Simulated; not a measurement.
Profile along the Ge–Pt line in Pt2Ge (space group P-62m)

Pt₂Ge (space group P-62m)

```xyz
9
Lattice="6.7572 0.0000 0.0000 -3.3786 5.8519 0.0000 0.0000 0.0000 3.4626" Properties=species:S:1:pos:R:3 pbc="T T T"
Ge     3.3786     1.9506     0.0000
Ge     0.0000     3.9013     0.0000
Ge     0.0000     0.0000     1.7313
Pt     4.2089     0.0000     1.7313
Pt     1.2742     2.2069     1.7313
Pt    -2.1044     3.6450     1.7313
Pt    -0.9627     1.6674     0.0000
Pt     1.9253     0.0000     0.0000
Pt     2.4159     4.1845     0.0000
```

Fields along a shortest Ge–Pt line of a (-1 1 0 0) plane (2.55 Å), from Ge to Pt, interpolated on the slice's grid (step about 0.2 Å). The numbers are results of PBEsol (plane waves to 420 eV, PAW, scalar-relativistic), not measurements. k mesh 8×8×13. These are valence fields of a PAW run, semicore shells included where kept as valence: close to a nucleus they are smooth pseudo fields. Pt2Ge is run without spin polarisation. Pt2Ge was relaxed with its symmetry unable to fall. Spin-orbit coupling is left out, though Pt is heavy. This structure of Pt2Ge comes from the Materials Project and wasn't matched to a measured cell, so whether it has been observed is unchecked.

| distance from Ge (Å) | valence electron density (e/Å³) | electron localisation function |
|---|---|---|
| 0.00 | 57.11 | x |
| 0.26 | 26.79 | x |
| 0.51 | 4.23 | 0.12 |
| 0.77 | 0.87 | 0.32 |
| 1.02 | 0.47 | 0.39 |
| 1.27 | 0.48 | 0.39 |
| 1.53 | 0.86 | 0.35 |
| 1.79 | 2.62 | 0.51 |
| 2.04 | 6.88 | 0.66 |
| 2.29 | 10.65 | x |
| 2.55 | 11.72 | x |

x: too close to a nucleus for the ELF to mean much.

Density on the Ge–Pt line (2.55 Å) at its density minimum, 1.1 Å from Ge: 0.45 e/Å³. ELF at that point: 0.4.
